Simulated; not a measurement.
**Field gradients at the nuclei in Sr₂YBiO₆**

The cell is a computed structure from the Materials Project (it need not be an observed phase), taken as it stands.

Space group Pn-3:1 (No. 201); a = 8.5477 Å.

```csv
site,Wyckoff,site symmetry,x,y,z
Sr1,2a,23.,0.5000,0.5000,0.5000
Sr3,6d,222..,0.0000,0.0000,0.5000
Y,4b,.-3.,0.2500,0.2500,0.2500
Bi,4c,.-3.,0.7500,0.7500,0.7500
O,24h,1,0.2147,0.2940,0.5067
```

One atom of each set is listed.

Level of theory: DFT, PBE, plane waves and PAW, scalar-relativistic, 420 eV cutoff, Γ-centred 3×3×3 k-points, Fermi–Dirac smearing 0.02 eV.

C_Q = eQV_zz/h, which is 24.18 MHz for Q = 1 b and V_zz = 10²¹ V/m²; η = (V_xx − V_yy)/V_zz.

87Sr: I = 9/2, Q = 305.0 mb; 209Bi: I = 9/2, Q = -516.0 mb; 17O: I = 5/2, Q = -25.58 mb. Nuclear quadrupole moments: year-2017 set (Pyykkö).

(1) What field gradients does the calculation give at each kind of site?

## Answers

(1) 

| site | atoms | first shell | V_zz (10²¹ V/m²) | η | C_Q (MHz) |
| --- | --- | --- | --- | --- | --- |
| Sr1 | 2 | 12 O at 3.01 Å | 0.00 | – | 0 |
| Sr3 | 6 | 4 O at 2.54 Å; also 4 O at 3.11 Å | 13.81 | 0.02 | 102 |
| Y | 4 | 6 O at 2.25 Å | -0.97 | 0.00 | – |
| Bi | 4 | 6 O at 2.14 Å | -0.95 | 0.00 | 11.9 |
| O | 24 | 1 Bi at 2.14 Å, 1 Y at 2.25 Å, 1 Sr at 2.54 Å; also 2 Sr at 3.01–3.11 Å | 8.55 | 0.23 | -5.29 |

An axis of threefold or higher order runs through Y and Bi, so V_zz lies along it and η is zero. Sr1 sits on a cubic site, where every gradient vanishes. At O V_zz points along its shortest bond, to Bi (within 1°).

Y has no stable isotope with a ground-state quadrupole moment in the table, so no C_Q is given.

Spin–orbit coupling is left out, which by the program's warning shifts gradients at and beside heavy atoms such as Bi by some per cent, and by up to a factor of two.

The run took 42 s of wall time (42 s of CPU time) and 1.4 GiB at its peak, on 1 thread of Intel Xeon Platinum 8375C CPU @ 2.90GHz (Ice Lake) (x86_64; 2 cores open to the job, memory cap 2.5 GiB, no GPU), a shared host with a load of 0.5 a core.
